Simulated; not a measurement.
### Question
Zn$_{3}$N$_{2}$ (anti-bixbyite, Ia-3) is relaxed with plane-wave PAW r²SCAN. What lattice parameters of the conventional cell result?

### Answer
a = 9.716 Å.

### Question
Give the free coordinates with the occupied sites.

### Answer
In one choice of origin and axes:

```json
[
 {"atom": "Zn", "site": "48e", "symmetry": "1", "x": "0.1019", "y": "0.3496", "z": "0.1263"},
 {"atom": "N", "site": "24d", "symmetry": "2..", "x": "0.0000", "y": "0.2500", "z": "0.4791"},
 {"atom": "N", "site": "8b", "symmetry": ".-3.", "x": "0.2500", "y": "0.2500", "z": "0.2500"}
]
```

### Question
Is it a metal or does it have a gap at this level?

### Answer
A gap of 0.12 eV, direct.

The cell was relaxed with r²SCAN under the symmetry of its start.

Potentials: the later of the program's two PAW sets.
